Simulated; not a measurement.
InPd (nearly CsCl type, space group No. 123), r²SCAN (plane waves, PAW), all energies at zero smearing, with the estimated change up to a 700 eV cutoff added, with one set of potentials and settings (totals compare only within such a set). Cell of 2 atoms (1 In, 1 Pd): -12598.784 eV.

```json
[
 {"element": "In", "reference phase": "I4/mmm, 1 atoms in the cell", "E (eV/atom)": "-5611.8812"},
 {"element": "Pd", "reference phase": "Fm-3m, 1 atoms in the cell", "E (eV/atom)": "-6985.7628"}
]
```

Formation energy per atom, worked out: (-12598.784 − 1×(-5611.8812) − 1×(-6985.7628))/2 = -0.570 eV/atom (-55 kJ per mol of atoms), at 0 K, without zero-point energy or fitted corrections.

Space group P4/mmm (nearly CsCl type). The cell lies within 0.08 Å of space group Pm-3m (CsCl type), so the lower symmetry may be a remainder of the relaxation. The r²SCAN relaxation kept the symmetry of its start. No spin polarisation was allowed. The references are the lowest solids computed at this level, not always the standard phases.

Potentials: the earlier of the program's two PAW sets. The files were generated under PBE; for other functionals the program regenerates the frozen cores, and for LDA and PBEsol the local potential too.
